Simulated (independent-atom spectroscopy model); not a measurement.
# Photoelectron survey of Li₇Ge₂

Material: Li₇Ge₂, density 2.423 g/cm³ (from a DFT-relaxed cell). Simulated without chemical shifts from Dirac-Slater cross sections, dipole angular factors and TPP-2M paths; analyser transmission is flat. The TPP-2M gap parameter is set to 0, which shortens the paths if the solid is an insulator. At this photon energy non-dipole terms are ignored and TPP-2M is extrapolated. Listed are full shells bound by more than 14 eV, with kinetic energy above 150 eV and area above 1 % of the strongest (a doublet is listed only if both partners pass the cuts on binding and kinetic energy, and then whole if its stronger partner passes 1 %); Auger lines and the 2s levels of N, O and F are left out, and shallow levels are bands in real solids.

Input settings:

```yaml
task: "xps"
elements: ["Li", "Ge"]
counts: [7, 2]
density: 2.423   # g/cm^3
photon_energy: 2984.3   # eV
source_analyser_angle: 60   # deg
valence_electrons: 15
tpp_gap_parameter: 0.0   # eV
```

Conditions: photon energy 2984.3 eV, 60° between source and analyser.

| binding energy (eV) | assignment | relative intensity |
| --- | --- | --- |
| 29.2 | Ge 3d5/2 | 2.8 |
| 29.8 | Ge 3d3/2 | 1.9 |
| 120.8 | Ge 3p3/2 | 17.0 |
| 124.9 | Ge 3p1/2 | 9.0 |
| 180.1 | Ge 3s | 13.4 |
| 1217.0 | Ge 2p3/2 | 100.0 |
| 1248.1 | Ge 2p1/2 | 52.2 |
| 1414.6 | Ge 2s | 51.6 |

No peak is listed for Li: its lines are not excited, lie outside the range or fall under the cut.
